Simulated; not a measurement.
# TiRu (CsCl type), frozen-phonon scan

Starting cell, TiRu (CsCl type):

```
TiRu
1.0
    6.04196     0.00000     0.00000
    3.02098     3.02098     0.00000
    0.00000     0.00000     3.02098
Ti Ru
2 2
Direct
  0.00000   0.00000   0.00000
  0.50000   0.00000   0.00000
  0.00000   0.50000   0.50000
  0.50000   0.50000   0.50000
```

The atoms are displaced by Q × the pattern below (from a DFPT mode at M = (0.5, 0.5, 0.0), largest move 1; Q in Å), at fixed cell. It is one choice among 2 degenerate patterns. (q is in reciprocal vectors of the primitive cell; the cell shown is doubled to hold the pattern.)

```json
[
 {"atom": "Ti1", "x": "-0.601", "y": "0.000", "z": "0.000"},
 {"atom": "Ti2", "x": "0.601", "y": "0.000", "z": "0.000"},
 {"atom": "Ru3", "x": "0.000", "y": "-1.000", "z": "0.000"},
 {"atom": "Ru4", "x": "0.000", "y": "1.000", "z": "0.000"}
]
```

Computed with LDA (plane waves to 420 eV, PAW, scalar-relativistic). k mesh 15×15×15 (Γ-centred), Fermi-Dirac smearing 0.05 eV. Energies are smeared free energies. Compression counts positive. With partly filled bands, energies and forces of such displacements shift with the k mesh and the smearing. TiRu is run without spin polarisation. TiRu was relaxed with its symmetry unable to fall. ΔE is measured from the undisplaced structure.

```tsv
Q (Å)	ΔE (eV/cell)	P (GPa)	−dE/dQ from forces (eV/Å)
-0.180	0.612	3.0	6.762
-0.150	0.425	2.1	5.663
-0.120	0.272	1.3	4.547
-0.090	0.153	0.7	3.412
-0.060	0.068	0.3	2.264
-0.030	0.017	0.1	1.127
0.000	0.000	0.0	0.000
0.030	0.017	0.1	-1.127
0.060	0.068	0.3	-2.264
0.090	0.153	0.7	-3.412
0.120	0.272	1.3	-4.547
0.150	0.425	2.1	-5.663
0.180	0.612	3.0	-6.762
```

Read from the data:

| Quantity | Result |
|---|---|
| Energy at Q = 0.180 Å | 612 meV/cell |
| Space group of the distorted cell | Cmmm (No. 65), lowered from Pm-3m |
| Symmetry of the curve | even: the same for both signs |
| Shape of the curve | a single well with its minimum at or next to zero displacement |
| Harmonic wavenumber from the curvature (finite differences) | 208 cm⁻¹ |
| Wavenumber by perturbation theory (DFPT, on another k mesh) | 208 cm⁻¹ |

(For displaced atoms, the force is minus the slope of the energy, and its curvature is a force constant, which sets phonon frequencies.)
